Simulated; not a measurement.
**BaLiF$_{3}$ (Pm-3m), a vibration from a frozen displacement**

Theory: DFT PBEsol, scalar-relativistic, plane waves, PAW. Cutoff 420 eV, Γ-centred 6×6×6 k-points, Gaussian smearing of 0.05 eV. Spin–orbit coupling is left out, which matters for the heavy elements here. No spin polarisation. Energies are free energies at this smearing, counted from the undisturbed cell; pressure is positive in compression.

Reference structure (as given, not relaxed at this level; it stands at -1.7 GPa, and it needn't be the usual structure):

```
CELL_PARAMETERS angstrom
3.98858 0.00000 0.00000
0.00000 3.98858 0.00000
0.00000 0.00000 3.98858
ATOMIC_POSITIONS crystal
Ba 0.00000 0.00000 0.00000
Li 0.50000 0.50000 0.50000
F 0.00000 0.50000 0.50000
F 0.50000 0.50000 0.00000
F 0.50000 0.00000 0.50000
```

Every Ba atom is moved by x along the Cartesian unit vector (0.000, -0.707, -0.707); the cell and all other atoms stay fixed. The cell's volume is 63.45 Å³; the moved atoms weigh 137.327 u together and the others 63.935 u. Some rows repeat others by symmetry and weren't run.

```
  x (Å)  ΔE (meV/cell) total force on the moved atoms along the move (eV/Å) pressure (GPa)
-0.1000          12.07                                                0.2456         -1.4600
-0.0875           9.20                                                0.2133         -1.5129
-0.0750           6.73                                                0.1814         -1.5586
-0.0625           4.66                                                0.1502         -1.5973
-0.0500           2.98                                                0.1196         -1.6289
-0.0375           1.67                                                0.0894         -1.6534
-0.0250           0.74                                                0.0594         -1.6709
-0.0125           0.19                                                0.0297         -1.6814
 0.0000           0.00                                                0.0000         -1.6848
 0.0125           0.19                                               -0.0297         -1.6814
 0.0250           0.74                                               -0.0594         -1.6709
 0.0375           1.67                                               -0.0894         -1.6534
 0.0500           2.98                                               -0.1196         -1.6289
 0.0625           4.66                                               -0.1502         -1.5973
 0.0750           6.73                                               -0.1814         -1.5586
 0.0875           9.20                                               -0.2133         -1.5129
 0.1000          12.07                                               -0.2456         -1.4600
```

Problem. What frequency belongs to this motion?

Solution. The force constant is k = −dF/dx = 2.376 eV/Å², from the parabola through x = -0.0125, 0 and 0.0125. In every cell the moved atoms swing against the rest, so the mass is μ = m₁m₂/(m₁ + m₂) = 43.625 u, and ν̃ = 521.5 cm⁻¹ × √(|k|/μ) = 122 cm⁻¹, at this cell's pressure of -1.7 GPa. The pattern needn't be a normal mode: ν̃² is then a weighted mean of the squared nonzero frequencies at the zone centre of this cell, taken without macroscopic field, so it lies between the lowest and the highest of them.

Problem. How far does the harmonic law reach?

Solution. At x = -0.100 Å, kx²/2 = 11.88 meV against the computed 12.07 meV (+1.6 %): the well is still close to harmonic there.

Many cubic perovskites lower their energy by tilts or polar distortions; a scan of this one displacement doesn't rule them out.

Time and hardware: 9 of the runs behind this (PBEsol single point; inputs of 5 atoms) took 2.1 to 9.6 s of wall time each (median 9.5 s), on one thread (processor not recorded). The program was a development build.
